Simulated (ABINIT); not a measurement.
ABINIT input for YBrO, PBE with JTH PAW datasets:

```
pp_dirpath "./pseudo"
pseudos "Y.GGA_PBE-JTH.xml, Br.GGA_PBE-JTH.xml, O.GGA_PBE-JTH.xml"

acell 3*1.0 angstrom
rprim
    3.840870000000     0.000000000000     0.000000000000
    0.000000000000     3.840870000000     0.000000000000
    0.000000000000     0.000000000000     8.643180000000
ntypat 3
znucl 39 35 8
natom 6
typat 1 1 2 2 3 3
xred
    0.000000000000     0.500000000000     0.130190000000
    0.500000000000    -0.000000000000     0.869810000000
    0.000000000000     0.500000000000     0.678780000000
    0.500000000000    -0.000000000000     0.321220000000
    0.000000000000    -0.000000000000     0.000000000000
    0.500000000000     0.500000000000     0.000000000000
tolsym 1e-5
chksymtnons 0
chkprim 0

ecut 22.5
pawecutdg 45
pawovlp 20
ngkpt 6 6 3
nshiftk 1
shiftk 0 0 0
nband 27
occopt 7
tsmear 0.001
diemac 8
tolvrs 1e-10
nstep 90

nucefg 2
quadmom 0 0.313 0.0256
nucfc 1
prtwf 0
prtden 0
prteig 0
prtebands 0
prtgsr 0
```

Geometry: a computed entry of the Materials Project; it was not checked against measured cells. It is YBrO in P4/nmm; whether this form has been observed was not checked. Stability against distortions was not tested. The layers lie 3.1 Å apart; this gap hangs on dispersion, and neither it nor the stacking was checked against the measured crystal. The run has no spin polarisation.

Each row changes or adds one setting. The quadmom values are sizes without sign and don't touch the SCF cycle. The limit is 90 steps.  

```csv
setting typed,SCF steps,k-points,converged
as in the input,17,20,yes
diemac = 1,20,20,yes
diemac = 1000,17,20,yes
diemac = 2,16,20,yes
diemac = 40,18,20,yes
iscf = 12,23,20,yes
iscf = 2,33,20,yes
iscf = 7,17,20,yes
kptopt = 2,17,56,yes
kptopt = 3,17,108,yes
nline = 1,48,20,yes
```

Fewest SCF steps among converged rows: 16 (diemac = 2); most steps: 48 (nline = 1). Steps of different solvers differ in work.
